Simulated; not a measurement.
AuRh₂:
```
AuRh2
1.0
    4.55824     0.00000     0.00000
   -2.27912     3.94755     0.00000
    0.00000     0.00000    26.00000
Au Rh
1 2
Direct
  0.00000   0.00000   0.50000
  0.33333   0.66667   0.50000
  0.66667   0.33333   0.50000
```
The run is spin-polarised; directions of the spins, atom by atom: 0 ↑ ↑.
The layer is periodic in x and y and isolated along z.

Relaxed with PBE.

Q: All from PBE (plane waves, PAW), unless another level is named. Give the electronic character.

A: metallic.

Q: What about the work function?

A: 5.71 eV.

Space group P6/mmm. The layer was typed in or built on a layer type; whether it exists free-standing was not checked. It is flat by the symmetry kept. The cell was relaxed with PBE under the symmetry of its start; its stability against distortions is not shown here. The final state is ferromagnetic, chosen from 4 collinear starts compared on coarse meshes (ties went to the first, and starts can fall back to one state), not a proven ground state. Other orbital occupations within this spin state were not tried. Spin–orbit coupling is left out wherever it is not named.

Potentials: the later of the program's two PAW sets.
